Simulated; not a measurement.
Relaxed candidate structures of TaSi₂:

A. Pnma (No. 62), oP12; a = 4.8190 Å, b = 4.4394 Å, c = 8.1877 Å, α = β = γ = 90.00°; Si 4c (0.146, 0.250, 0.703); Si 4c (0.132, 0.250, 0.021); Ta 4c (0.128, 0.250, 0.369)

B. P6/mmm (No. 191), hP3; a = b = 4.370 Å, c = 2.628 Å, α = β = 90.00°, γ = 120.00°; Ta 1a (0.000, 0.000, 0.000); Si 2d (0.333, 0.667, 0.500)

C. P6₂22 (No. 180), hP9, AFLOW prototype AB2_hP9_180_d_j (C40, as in CrSi2); a = b = 4.7760 Å, c = 6.5628 Å, α = β = 90.00°, γ = 120.00°; Ta 3c (0.500, 0.000, 0.000); Si 6i (0.158, 0.317, 0.000)

D. Pc (No. 7), mP12; a = 6.334 Å, b = 4.848 Å, c = 6.247 Å, α = 90.00°, β = 99.34°, γ = 90.00°; Ta 2a (0.097, 0.620, 0.053); Ta 2a (0.451, 0.131, 0.952); Si 2a (0.664, 0.699, 0.135); Si 2a (0.405, 0.366, 0.302); Si 2a (0.838, 0.240, 0.165); Si 2a (0.045, 0.112, 0.894)

E. Pmmm (No. 47), oP3; a = 2.7661 Å, b = 3.2164 Å, c = 5.6496 Å, α = β = γ = 90.00°; Si 2r (0.000, 0.500, 0.294); Ta 1b (0.500, 0.000, 0.000)

Task: Order them by energy per atom (lowest first) at the level r2SCAN (plane waves to 500 eV, PAW, scalar-relativistic).

Result: C (reference, the lowest of the structures calculated here), A (+0.24 eV/atom), D (+0.37 eV/atom), E (+0.42 eV/atom), B (+0.54 eV/atom)

Probably no minimum, since a slightly shaken restart fell lower: P6/mmm, hP3 (by 0.45 eV/atom, to I4/mmm). Each run could gain symmetry but not lose that of its start, so entries can be saddle points. Known forms of TaSi2 include space group No. 181. C (No. 180) is the mirror image of that form, the C40 structure, and has the same energy. The others are generated cells (placed on structure types, drawn at random, substituted or restacked) that were not matched to a known phase here. Energies are at zero temperature and pressure, without zero-point motion. No spin polarisation in the result.
